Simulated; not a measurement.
**Deforming TePt**

```xyz
4
Lattice="4.1110 0.0000 0.0000 -2.0555 3.5602 0.0000 0.0000 0.0000 5.4460" Properties=species:S:1:pos:R:3 pbc="T T T"
Te    0.0000    2.3735    1.3615
Te    2.0555    1.1867    4.0845
Pt    0.0000    0.0000    0.0000
Pt    0.0000    0.0000    2.7230
```

Atom numbers follow the list: Te1, Te2, Pt3, Pt4.

The geometry is COD entry 1523756, unchecked; take it as a test cell.

No spin–orbit coupling, which matters for the heavy atoms here.

All numbers below come from DFT, LDA, PAW with the program's default frozen-core files, scalar-relativistic.

Settings: a Γ-centred 9×9×6 k mesh, Fermi–Dirac smearing of 0.05 eV, cutoff 420 eV, no spin polarisation; the PAW files were made with PBE, and the program remakes their frozen cores for this functional.

The unchanged cell is at 8.60 GPa.

In a metal, stresses and small energies carry noise from the k mesh.

x, y and z are the Cartesian axes of the cell as listed; fractional coordinates follow a strain, and an engineering shear is twice the off-diagonal strain component.

Problem. One change gave: energy change +0.6 meV/atom; stress change (xx, yy, zz, yz, xz, xy) 0.04, 0.03, 0.03, 0.25, 0.26, 0.30 GPa, compression positive; change of the force on Te1 (-0.041, -0.001, -0.001) eV/Å. Which change was it?
A. equal xy, yz and zx engineering shear strains of -2 %
B. equal xy, yz and zx engineering shear strains of +2 %
C. equal xy, yz and zx engineering shear strains of +1 %
D. equal xy, yz and zx engineering shear strains of -1 %

Solution. D. For equal xy, yz and zx engineering shear strains of -2 %: energy change +2.4 meV/atom; stress change (xx, yy, zz, yz, xz, xy) 0.17, 0.13, 0.13, 0.53, 0.55, 0.62 GPa, compression positive; change of the force on Te1 (-0.086, -0.005, -0.007) eV/Å. For equal xy, yz and zx engineering shear strains of +1 %: energy change +0.5 meV/atom; stress change (xx, yy, zz, yz, xz, xy) 0.04, 0.04, 0.03, -0.22, -0.22, -0.26 GPa, compression positive; change of the force on Te1 (0.038, -0.001, -0.001) eV/Å. For equal xy, yz and zx engineering shear strains of +2 %: energy change +2.0 meV/atom; stress change (xx, yy, zz, yz, xz, xy) 0.15, 0.15, 0.11, -0.42, -0.42, -0.49 GPa, compression positive; change of the force on Te1 (0.074, -0.003, -0.006) eV/Å.

Time and hardware: 5 timed runs behind this (inputs of 4 atoms) took 25 to 54 s of wall time each (median 40 s), on one thread of Arm Neoverse V2 or Intel Xeon 6975P-C (Granite Rapids). Launch command: `dft run input.yaml --threads 1 --pin off --max-ram 4096MiB --backend cpu --events-out ev --progress --plain --runs-dir out`. The hosts were shared, so the times are rough. The program was a development build.
